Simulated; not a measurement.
SrScO₂F:
```yaml
crystal:
  lattice:
    - [4.09252, 0.00000, 0.00000]
    - [0.00000, 4.09252, 0.00000]
    - [0.00000, 0.00000, 4.02626]
  atoms:
    - { symbol: Sr, position: [0.50000, 0.50000, 0.50000] }
    - { symbol: Sc, position: [0.00000, 0.00000, 0.00000] }
    - { symbol: O, position: [0.50000, 0.00000, 0.00000] }
    - { symbol: O, position: [0.00000, 0.50000, 0.00000] }
    - { symbol: F, position: [0.00000, 0.00000, 0.50000] }
```

Relaxed with PBEsol. Independent-particle spectrum: no excitons, no local fields, no scissors shift; 0.1 eV broadening; ε₁ of the summed bands alone.

### Question
Tabulate the dielectric function from the unnamed program at the PBEsol level (PAW).

### Answer


```
E (eV)  ε₁ xx  ε₂ xx  ε₁ zz  ε₂ zz
------  -----  -----  -----  -----
0.0      4.11   0.00   3.62   0.00
0.5      4.12   0.00   3.63   0.00
1.0      4.17   0.00   3.66   0.00
1.5      4.25   0.00   3.71   0.00
2.0      4.37   0.00   3.79   0.00
2.5      4.55   0.00   3.89   0.00
3.0      4.83   0.00   4.04   0.00
3.5      5.29   0.00   4.26   0.00
4.0      6.20   0.50   4.60   0.00
4.5      6.83   1.42   5.22   0.06
5.0      7.09   2.66   6.22   0.91
5.5      6.99   4.46   6.00   2.61
6.0      5.23   7.97   5.41   3.14
6.5      1.84   5.08   5.09   3.85
7.0      2.91   4.67   4.11   4.83
7.5      1.45   5.00   2.46   5.11
8.0      0.88   4.11   2.41   5.77
8.5      0.67   3.09   0.06   3.91
9.0      1.10   4.20   1.32   2.73
9.5     -0.21   3.90   1.31   3.31
10.0    -0.70   2.38   0.29   2.99
10.5    -0.02   1.84   0.47   2.03
11.0    -0.73   1.52   0.77   1.91
11.5     0.13   1.12   0.86   1.78
12.0     0.48   0.94  -0.11   3.19
```

### Question
From ε at 3.9 eV (xx: 6.09 + 0.28i), find n, k, the normal reflectivity and the absorption coefficient.

### Answer
n = 2.47, k = 0.057, R = 18 %, α = 2kE/ħc = 23000 cm⁻¹.

With all bands, ε∞ without local fields is 4.26 (xx = yy), 3.78 (zz). DFPT, with local fields, gives 4.13 (xx = yy), 3.60 (zz).

Space group P4/mmm. The start of the workflow was typed in or built on a structure type; neither database checked (COD, Materials Project) lists it. Whether it is the stable phase at ambient conditions was not checked. Symmetry was held in the PBEsol relaxation. At this level the phase is dynamically unstable (imaginary phonons). No spin polarisation was allowed. The volume moved by -17 % from the start of the relaxation. Spin–orbit coupling is left out wherever it is not named.

Potentials: the earlier of the program's two PAW sets. The files were generated under PBE; for other functionals the program regenerates the frozen cores, and for LDA and PBEsol the local potential too.
